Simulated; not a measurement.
IrC:
```xyz
2
Lattice="3.0157 0.0000 0.0000 -1.5078 2.6117 0.0000 0.0000 0.0000 2.6434" Properties=species:S:1:pos:R:3 pbc="T T T"
Ir     0.0000     0.0000     0.0000
C      0.0000     1.7411     1.3217
```

Relaxed with PBEsol. Special points in fractions of this cell's reciprocal vectors: Γ (0.000, 0.000, 0.000); M (0.500, 0.000, 0.000); K (0.333, 0.333, 0.000); A (0.000, 0.000, 0.500); L (0.500, 0.000, 0.500); H (0.333, 0.333, 0.500).

### Question
List the band energies nearest the Fermi level at these points for PBEsol (plane waves, PAW).

### Answer
In eV from the Fermi level; about four levels below and three above (degenerate sets whole), none deeper than 8.9 eV; … stands for higher levels left out; points with the same levels are listed once.

| k | below | above |
|---|---|---|
| Γ | -6.42 -6.42 -1.53 -1.53 -0.48 | 2.84 2.84 … |
| M | -3.45 -1.93 -0.67 -0.47 | 4.01 … |
| K | -2.82 -2.66 -2.62 -0.51 | 4.94 … |
| A | -5.86 -5.86 -3.92 -3.92 | 0.94 1.52 1.52 |
| L | -7.47 -6.07 -2.09 -1.06 | 0.09 2.43 5.00 |
| H | -7.78 -3.78 -3.50 -0.49 | 1.20 2.43 5.64 |

Space group P-6m2. The start of the workflow was typed in or built on a structure type; neither database checked (COD, Materials Project) lists it. Its standing as an ambient phase is unchecked. The cell was relaxed with PBEsol under the symmetry of its start. At this level the phase is dynamically unstable (imaginary phonons). The run is not spin-polarised. Its formation energy is positive at this level, so the cell may be metastable or incomplete. Scalar-relativistic: spin–orbit coupling is off unless named, which matters more the heavier the elements.

Potentials: the earlier of the program's two PAW sets. The files were generated under PBE; for other functionals the program regenerates the frozen cores, and for LDA and PBEsol the local potential too.
